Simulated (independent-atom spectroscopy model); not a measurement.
Calculated: angle-resolved photoelectron peak ratio of a uniform film on a substrate, with effective attenuation lengths from TPP-2M inelastic mean free paths (nominal band gaps) corrected for elastic scattering by the single-scattering albedo, Dirac-Hartree-Slater cross sections, magic-angle geometry in the dipole approximation. Angles are from the surface normal. Film Si (2.17 g/cm³) on SrTiO₃ (5.12 g/cm³), photon energy 9251.7 eV, peaks Si 1s (film) and Ti 1s (substrate).

Attenuation lengths: 12.4 nm for the film peak in the film, 7.67 nm for the substrate peak in the film and 5.83 nm in the substrate.

Question: The model is R = R∞·[1 − exp(−d/(L_f cos θ))]/exp(−d/(L_s cos θ)), with L_f and L_s the lengths of the film and substrate peaks in the film, and R∞ = 1.088 the ratio of the two bulk signals. How thick is the film?

```csv
emission angle (°),film/substrate ratio
0,0.318
10,0.324
20,0.344
30,0.382
40,0.449
45,0.500
50,0.571
55,0.672
```

Answer: d = 2.8 nm. At normal emission 1 − exp(−d/L_f) = 0.203 and exp(−d/L_s) = 0.694, which gives R ≈ 0.318.
